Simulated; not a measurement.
W2CF2:
```xyz
5
Lattice="2.9792 0.0000 0.0000 -1.4896 2.5801 0.0000 0.0000 0.0000 37.0000" Properties=species:S:1:pos:R:3 pbc="T T F"
F      0.0000     0.0000    15.7433
W      1.4896     0.8600    17.2913
C      0.0000     0.0000    18.5000
W      0.0000     1.7201    19.7087
F      0.0000     0.0000    21.2567
```
Free-standing layer in the xy plane with vacuum along z and no interaction between images.

Relaxed with PBE. Special points in fractions of this cell's reciprocal vectors: Γ (0.000, 0.000, 0.000); M (0.500, 0.000, 0.000); K (0.333, 0.333, 0.000).

Q: List the band energies nearest the Fermi level at these points for PBE (plane waves, PAW).

A: In eV from the Fermi level; about four levels below and three above (degenerate sets whole), none deeper than 8.9 eV; points with the same levels are listed once.

```csv
k,below,above
Γ,-1.45 -1.45 -0.16 -0.16,1.21 1.39 1.39
M,-6.22 -5.39 -4.99 -4.28,0.42 1.41 1.61
K,-6.20 -6.20 -5.25 -1.91 -1.91,0.17 1.11 1.11
```

Space group P-3m1 (M2XT2 MXene (hcp sites)-type). The layer was typed in or built on a layer type; whether it exists free-standing was not checked. Symmetry was held in the PBE relaxation. At this level the flat layer is dynamically unstable (imaginary phonons). The run is not spin-polarised. No Hubbard U is applied. Scalar-relativistic: spin–orbit coupling is off unless named, which matters more the heavier the elements.

Potentials: the later of the program's two PAW sets.
